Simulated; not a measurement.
GeO2 (rutile), relaxed and computed with several functionals (plane waves, PAW). Much of their spread follows the volume that each gives.

| functional | V (Å³/atom) | highest Γ mode, no LO–TO term (cm⁻¹) |
|---|---|---|
| PBE | 9.75 | 787 |
| r²SCAN | 9.31 | ? |
| LDA | 9.16 | 842 |
| PBEsol | 9.43 | 817 |

Problem. Fit a straight line to ln ω against ln V and predict the withheld value.

Solution. Least squares on the 3 shown rows: ln ω = -1.08 × ln V + (9.128), with a scatter of 0 %. For r²SCAN this gives 828. The run itself gave 855, outside the scatter: the line misses something about this case.

All cells were relaxed under the symmetry of their starts (and spin orders); stability against distortions was not tested throughout. Spin–orbit coupling is left out wherever it is not named.

Potentials: the later of the program's two PAW sets.

The program is a plane-wave DFT code.
